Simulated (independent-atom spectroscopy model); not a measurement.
Simulated survey. Each area is atoms × Dirac-Hartree-Slater cross section × dipole angular factor (unpolarised light) × TPP-2M mean free path, with flat transmission and tabulated elemental binding energies, so there are no chemical shifts. The TPP-2M gap parameter is set to 0, which shortens the paths if the solid is an insulator. At this photon energy non-dipole terms are ignored and TPP-2M is extrapolated. Listed are full shells bound by more than 14 eV, with kinetic energy above 150 eV and area above 1 % of the strongest (a doublet is listed only if both partners pass the cuts on binding and kinetic energy, and then whole if its stronger partner passes 1 %); Auger lines and the 2s levels of N, O and F are left out, and shallow levels are bands in real solids. Conditions: photon energy 5414.7 eV, 90° between source and analyser; density 7.483 g/cm³.

Question: Which composition gives this spectrum?

| binding energy (eV) | relative intensity |
| --- | --- |
| 17.0 | 2.2 |
| 19.8 | 1.3 |
| 23.9 | 1.8 |
| 24.9 | 1.3 |
| 37.8 | 1.7 |
| 75.1 | 2.8 |
| 77.3 | 1.5 |
| 83.6 | 10.9 |
| 109.0 | 11.2 |
| 122.5 | 4.9 |
| 137.1 | 5.2 |
| 206.5 | 14.3 |
| 223.2 | 7.9 |
| 291.0 | 8.6 |
| 484.9 | 12.9 |
| 493.2 | 9.3 |
| 714.6 | 35.9 |
| 756.5 | 19.6 |
| 883.8 | 31.7 |
| 884.7 | 22.2 |
| 902.4 | 23.1 |
| 932.7 | 20.5 |
| 952.3 | 11.0 |
| 1096.7 | 28.3 |
| 1187.0 | 57.9 |
| 1274.0 | 31.1 |
| 1436.0 | 28.9 |
| 3929.0 | 100.0 |
| 4156.0 | 48.6 |
| 4465.0 | 29.4 |

In this model the signal per atom, relative to the largest, is 0.579 for the peak at 1187.0, 1.00 for the peak at 3929.0, 0.283 for the peak at 1096.7.

A. CeCuSn
B. Ce₅CuSn₃
C. CeCu₅Sn
D. CeCu₂Sn₂

Answer: A. Assignments: 17.0 Ce 5p3/2, 19.8 Ce 5p1/2, 23.9 Sn 4d5/2, 24.9 Sn 4d3/2, 37.8 Ce 5s, 75.1 Cu 3p3/2, 77.3 Cu 3p1/2, 83.6 Sn 4p, 109.0 Ce 4d, 122.5 Cu 3s, 137.1 Sn 4s, 206.5 Ce 4p3/2, 223.2 Ce 4p1/2, 291.0 Ce 4s, 484.9 Sn 3d5/2, 493.2 Sn 3d3/2, 714.6 Sn 3p3/2, 756.5 Sn 3p1/2, 883.8 Ce 3d5/2, 884.7 Sn 3s, 902.4 Ce 3d3/2, 932.7 Cu 2p3/2, 952.3 Cu 2p1/2, 1096.7 Cu 2s, 1187.0 Ce 3p3/2, 1274.0 Ce 3p1/2, 1436.0 Ce 3s, 3929.0 Sn 2p3/2, 4156.0 Sn 2p1/2, 4465.0 Sn 2s. Intensity over signal per atom gives Ce 57.9/0.579 ≈ 100, Sn 100.0/1.00 ≈ 100, Cu 28.3/0.283 ≈ 100, in the ratio 1 : 1 : 1.
